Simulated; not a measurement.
ZrW$_{2}$ (cubic Laves (MgCu2 type), Fd-3m) under volume change, the unnamed program at the PBE level (PAW), scaled uniformly.

| V (Å³/atom) | E − E(relaxed) (meV/atom) | P (GPa) |
|---|---|---|
| 17.003 | 117.7 | 24.21 |
| 17.563 | 49.6 | 14.92 |
| 18.124 | 11.8 | 6.91 |
| 18.685 | 0.0 | 0.00 |
| 19.245 | 10.7 | -5.95 |
| 19.806 | 40.7 | -11.07 |
| 20.366 | 87.3 | -15.45 |

### Question
What does a third-order Birch–Murnaghan fit give for V₀, B₀ and B′?

### Answer
V₀ = 18.68 Å³/atom, B₀ = 213 GPa, B′ = 4.0.

The first step of the workflow began from a Materials Project structure, measured or hypothetical; the Crystallography Open Database files this formula in space group No. 227, but the cells were not matched. Whether it is the stable phase at ambient conditions was not checked. Symmetry was held in the PBE relaxation; of distortions, only those at the zone centre were tested. No spin polarisation was allowed. Scalar-relativistic: spin–orbit coupling is off unless named, which matters more the heavier the elements.

Potentials: the later of the program's two PAW sets.
